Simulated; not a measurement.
# Profile along the Mo–Ru line in MoRu3 (space group P6_3/mmc)

MoRu3 (space group P6_3/mmc)

```
MoRu3
1.0
    5.46078     0.00000     0.00000
   -2.73039     4.72917     0.00000
    0.00000     0.00000     4.32736
Mo Ru
2 6
Direct
  0.66667   0.33333   0.25000
  0.33333   0.66667   0.75000
  0.83345   0.16655   0.75000
  0.16655   0.83345   0.25000
  0.66690   0.83345   0.25000
  0.33310   0.16655   0.75000
  0.83345   0.66690   0.75000
  0.16655   0.33310   0.25000
```

Fields along a shortest Mo–Ru line of a (-1 1 0 0) plane (2.73 Å), from Mo to Ru, interpolated on the slice's grid (step about 0.3 Å). The numbers are results of r2SCAN (plane waves to 500 eV, PAW, scalar-relativistic), not measurements. k mesh 10×10×11. Near the nuclei the fields are pseudised (PAW); where an atom keeps semicore shells as valence, they peak there. MoRu3 is run without spin polarisation. MoRu3 was relaxed with its symmetry unable to fall. This structure of MoRu3 comes from the Materials Project and wasn't matched to a measured cell, so whether it has been observed is unchecked.

```tsv
distance from Mo (Å)	valence electron density (e/Å³)	electron localisation function
0.00	6.21	x
0.14	6.40	x
0.27	6.51	x
0.41	5.91	x
0.55	4.49	0.74
0.68	2.78	0.67
0.82	1.50	0.50
0.96	0.79	0.32
1.09	0.48	0.20
1.23	0.38	0.23
1.36	0.37	0.29
1.50	0.42	0.29
1.64	0.56	0.30
1.77	0.94	0.38
1.91	1.79	0.52
2.05	3.42	0.64
2.18	5.82	0.70
2.32	8.06	x
2.46	9.43	x
2.59	9.97	x
2.73	10.05	x
```

x: too close to a nucleus for the ELF to mean much.

Density on the Mo–Ru line (2.73 Å) at its density minimum, 1.3 Å from Mo: 0.37 e/Å³. ELF at that point: 0.3.
